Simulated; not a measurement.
NiRuN2:
```
CELL_PARAMETERS angstrom
      1.37998     0.79673     6.09032
     -1.37998     0.79673     6.09032
      0.00000    -1.59347     6.09032
ATOMIC_POSITIONS crystal
  Ru 0.50000 0.50000 0.50000
  Ni 0.00000 0.00000 0.00000
  N  0.90308 0.90308 0.90308
  N  0.09692 0.09692 0.09692
```

Relaxed with PBEsol. Special points in fractions of this cell's reciprocal vectors: Γ (0.000, 0.000, 0.000); T (0.500, 0.500, 0.500); H2 (0.822, 0.178, 0.500); H0 (0.500, -0.178, 0.178); L (0.500, 0.000, 0.000); S0 (0.339, -0.339, 0.000); S2 (0.661, 0.000, 0.339); F (0.500, 0.000, 0.500).

Question: List the band energies nearest the Fermi level at these points for PBEsol in a plane-wave PAW code.

Answer: In eV from the Fermi level; about four levels below and three above (degenerate sets whole), none deeper than 8.9 eV; … stands for higher levels left out; points with the same levels are listed once.

```
k                             below                above
----  -----------------------------  -------------------
Γ ↑         -1.39 -1.39 -0.72 -0.72          3.85 3.85 …
T ↑   -2.14 -2.14 -1.44 -1.44 -1.29  0.48 0.48 3.33 3.33
H2 ↑        -1.52 -1.12 -0.70 -0.27       0.38 1.00 3.59
L ↑         -1.15 -0.40 -0.10 -0.06       0.66 0.69 3.35
S0 ↑        -1.50 -1.04 -0.89 -0.08       0.29 1.00 3.65
F ↑   -1.81 -1.80 -1.63 -0.40 -0.06       0.35 1.46 3.42
Γ ↓         -1.38 -1.38 -0.70 -0.70          3.88 3.88 …
T ↓   -2.10 -2.10 -1.44 -1.44 -1.26  0.50 0.50 3.36 3.36
H2 ↓        -1.51 -1.11 -0.68 -0.23       0.42 1.03 3.61
L ↓         -2.65 -1.14 -0.39 -0.09       0.00 0.67 0.73
S0 ↓        -1.49 -1.03 -0.86 -0.04       0.33 1.03 3.67
F ↓         -1.79 -1.79 -1.62 -0.39       0.00 0.36 1.50
```

Space group R-3m. The start of the workflow was typed in or built on a structure type; neither database checked (COD, Materials Project) lists it. Whether it is the stable phase at ambient conditions was not checked. The PBEsol relaxation kept the symmetry of its start; its stability against distortions is not shown here. The run is spin-polarised and keeps a small ferromagnetic moment of 0.09 μB per cell, which splits the two spins' levels slightly; other magnetic states may lie lower. Its formation energy is positive at this level, so the cell may be metastable or incomplete. Scalar-relativistic: spin–orbit coupling is off unless named, which matters more the heavier the elements.

Potentials: the earlier of the program's two PAW sets. The files were generated under PBE; for other functionals the program regenerates the frozen cores, and for LDA and PBEsol the local potential too.
